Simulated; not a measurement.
# Trial structures of SnPb4S5

SnPb4S5 was placed in 7 structures, taken from a database of computed structures, borrowed from other compounds or built from prototypes, and relaxed with PBEsol and then r2SCAN+rVV10, symmetry kept. Energies are static, from a final single point; gaps are the least over its mesh and special points. Computed values for non-magnetic cells; some structures come from databases, others from prototypes and may be hypothetical.

| start | ends in | volume (Å³/atom) | energy, r2SCAN+rVV10 (meV/atom) | gap, r2SCAN+rVV10 (eV) | shaken (PBEsol) |
| --- | --- | --- | --- | --- | --- |
| KNa4Cl5 type (No. 12) | C2/m | 25.82 | 0 | 0.29 | not tested |
| SnPb4Se5 type (No. 166) | R-3m | 25.83 | 0 | 0.31 | not tested |
| database cell I4/mmm (10 atoms) | I4/mmm | 25.86 | 1 | 0.18 | not tested |
| LiNi4O5 type (No. 87) | I4/m | 25.85 | 1 | 0.25 | not tested |
| MnCd4S5 type (No. 160) | R3m | 27.42 | 122 | 1.31 | not tested |
| KNa4Cl5 type (No. 71) | Immm | 25.85 | 0 | 0.24 | not tested |
| CeY4Zn5 type (No. 123) | P4/mmm | 23.22 | 249 | metal | not tested |

Energies count from the lowest cell; the last column tells what a randomly displaced small cell does when relaxed without symmetry, which tests only the distortions that fit it.

Other structures, not tried here, could lie lower.



- SnPb4Se5 type (No. 166): R-3m, 25.83 Å³ an atom. Around Sn lie 6 S at 2.91 Å; around Pb lie 6 S at 2.96–2.97 Å; around Pb lie 6 S at 2.97 Å; around S lie 3 Sn at 2.91 Å and 3 Pb at 2.97 Å; around S lie 6 Pb at 2.97 Å; around S lie 6 Pb at 2.96–2.97 Å.
- KNa4Cl5 type (No. 71): Immm, 25.85 Å³ an atom. Around Sn lie 6 S at 2.90–2.96 Å; around Pb lie 6 S at 2.95–2.98 Å; around Pb lie 6 S at 2.96–2.99 Å; around S lie 2 Sn at 2.90 Å and 4 Pb at 2.96–2.99 Å; around S lie 6 Pb at 2.96–2.98 Å; around S lie 4 Pb at 2.95 Å and 2 Sn at 2.96 Å.
- database cell I4/mmm (10 atoms): I4/mmm, 25.86 Å³ an atom. Sn has 6 S at 2.89–2.96 Å; Pb has 6 S at 2.93–3.00 Å; Pb has 6 S at 2.95–3.02 Å; S has 2 Pb at 2.93 Å and 4 Sn at 2.96 Å; S has 6 Pb at 2.95–3.00 Å; S has 1 Sn at 2.89 Å and 5 Pb at 2.96–3.02 Å.

The lowest symmetric cell:
```
Sn Pb S
1.0
     2.09008    1.20671   17.06739
    -2.09008    1.20671   17.06739
     0.00000   -2.41342   17.06739
Sn Pb S
1 4 5
Direct
  0.00000 0.00000 0.00000
  0.60105 0.60105 0.60105
  0.20034 0.20034 0.20034
  0.79966 0.79966 0.79966
  0.39895 0.39895 0.39895
  0.69835 0.69835 0.69835
  0.50000 0.50000 0.50000
  0.09925 0.09925 0.09925
  0.30165 0.30165 0.30165
  0.90075 0.90075 0.90075
```

Spin-orbit coupling is left out; in compounds of Pb, Bi, Tl or Hg it can lower a gap by up to about 1 eV, split its edges or invert the bands.

Wall time of the runs with 10 atoms in the input: PBEsol relaxation (7 runs), 13 s to 4.8 min each; r2SCAN+rVV10 single point (7 runs), 16 s to 1.7 min each; r2SCAN+rVV10 relaxation (7 runs), 47 s to 5.6 min each. They ran on 4 threads of various Arm Neoverse and Intel Xeon processors. Launch command: `dft run input.yaml --threads 4 --pin off --max-ram 4608MiB --backend cpu --events-out ev --progress --plain --runs-dir out`. Each time covers all that its run computed. The hosts were shared with other jobs. The program was a development build.
